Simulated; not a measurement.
BeTe:
```
BeTe
1.0
    0.00000     2.77722     2.77722
    2.77722     0.00000     2.77722
    2.77722     2.77722     0.00000
Be Te
1 1
Cartesian
  0.00000   0.00000   0.00000
  1.38861   1.38861   1.38861
```

Relaxed with LDA. Special points in fractions of this cell's reciprocal vectors: Γ (0.000, 0.000, 0.000); X (0.500, 0.000, 0.500); U (0.625, 0.250, 0.625); K (0.375, 0.375, 0.750); L (0.500, 0.500, 0.500); W (0.500, 0.250, 0.750).

Problem. List the band energies nearest the valence-band maximum at these points for DFT-LDA with PAW potentials.

Solution. In eV from the valence-band maximum; about four levels below and three above (degenerate sets whole), none deeper than 8.9 eV; points with the same levels are listed once.

| k | below | above |
|---|---|---|
| Γ | 0.00 0.00 0.00 | 3.59 3.59 3.59 |
| X | -5.29 -2.79 -2.79 | 1.79 2.63 9.92 9.92 |
| U | -4.90 -4.12 -2.36 | 2.60 5.27 8.02 |
| L | -5.79 -1.20 -1.20 | 3.17 4.58 4.58 |
| W | -4.69 -3.92 -3.41 | 5.25 5.49 5.59 |

Space group F-43m (zinc blende). The LDA relaxation kept the symmetry of its start. Scalar-relativistic: spin–orbit coupling is off unless named, which matters more the heavier the elements.

Potentials: the earlier of the program's two PAW sets. The files were generated under PBE; for other functionals the program regenerates the frozen cores, and for LDA and PBEsol the local potential too.
